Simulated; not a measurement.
Question: GaP (wurtzite, space group No. 186) is relaxed with LDA in a plane-wave PAW code. What lattice parameters of the conventional cell result?

Answer: a = 3.799 Å, c = 6.266 Å.

Question: Give the free coordinates with the occupied sites.

Answer: In one choice of origin and axes:

```csv
atom,site,symmetry,x,y,z
Ga,2b,3m.,0.3333,0.6667,0.0001
P,2b,3m.,0.3333,0.6667,0.3739
```

Question: Is it a metal or does it have a gap at this level?

Answer: A gap of 1.29 eV, direct.

Space group P6_3mc (wurtzite). The first step of the workflow began from a Materials Project structure, measured or hypothetical; the Crystallography Open Database copy checked does not list it. It is not the phase usual at ambient conditions (space group No. 216). The cell was relaxed with LDA under the symmetry of its start; whether a distortion lowers the energy is not shown. Spin–orbit coupling is left out wherever it is not named.

Potentials: the later of the program's two PAW sets.
